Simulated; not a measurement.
AlInN2:
```cif
data_Al4In4N8
_chemical_formula_sum 'Al4 In4 N8'
_space_group_name_H-M_alt 'I-42d'
_space_group_IT_number 122
_space_group_name_Hall 'I -4 2bw'
_cell_length_a 4.74411
_cell_length_b 4.74411
_cell_length_c 9.27811
_cell_angle_alpha 90.000
_cell_angle_beta 90.000
_cell_angle_gamma 90.000
loop_
_atom_site_label
_atom_site_type_symbol
_atom_site_symmetry_multiplicity
_atom_site_Wyckoff_symbol
_atom_site_fract_x
_atom_site_fract_y
_atom_site_fract_z
_atom_site_occupancy
Al1 Al 4 a 0.00000 0.00000 0.00000 1
In1 In 4 b 0.00000 0.00000 0.50000 1
N1 N 8 d 0.20105 0.25000 0.12500 1
```
(The calculation used a cell of 8 atoms; values per cell refer to that cell.)

Relaxed at zero pressure with plane-wave PAW PBE.

The volume is raised by 6 % and shape and atoms relax at that volume. What pressure results, and how do the axes share the change?

-8.0 GPa; a 1.9 %, b 1.9 %, c 2.1 %; the energy rises by 21 meV/atom.

The gap sampled on the k-mesh is 1.30 eV before. And after?

1.04 eV.

Give the new structure.


Space group I-42d (No. 122); a = 4.834 Å, b = 4.834 Å, c = 9.474 Å, α = 90.00°, β = 90.00°, γ = 90.00°

```json
[
 {"atom": "Al", "site": "4a", "symmetry": "-4..", "x": "0.0000", "y": "0.0000", "z": "0.0000"},
 {"atom": "In", "site": "4b", "symmetry": "-4..", "x": "0.0000", "y": "0.0000", "z": "0.5000"},
 {"atom": "N", "site": "8d", "symmetry": ".2.", "x": "0.2011", "y": "0.2500", "z": "0.1250"}
]
```

The phase is kept; no other phase was compared at this pressure.

The workflow started from a Materials Project entry (that database holds measured and hypothetical structures alike); the Crystallography Open Database copy checked does not list it. Whether it is the stable phase at ambient conditions was not checked. Symmetry was held in the PBE relaxation; its stability against distortions is not shown here. Spin–orbit coupling is left out wherever it is not named.

Potentials: the later of the program's two PAW sets.
